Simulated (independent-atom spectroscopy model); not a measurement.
Simulated ion backscattering from a thin film (Rutherford cross sections with L'Ecuyer screening, mean atomic weights, no energy loss or resonances); ideal resolution, and atoms about as light as the ion give no peak. Conditions: 0.2 MeV ¹H ions, scattering angle 160°.

Q: Which composition gives this spectrum?

| energy (keV) | relative intensity |
| --- | --- |
| 193.3 | 19.3 |
| 195.1 | 100.0 |

In this model the signal per atom, relative to the largest, is 0.580 for the peak at 193.3, 1.00 for the peak at 195.1.

A. TbIn₃
B. Tb₃In
C. Tb₃In₅
D. Tb₂In

A: B. Assignments: 193.3 In, 195.1 Tb. Intensity over signal per atom gives In 19.3/0.580 ≈ 33, Tb 100.0/1.00 ≈ 100, in the ratio 1 : 3.
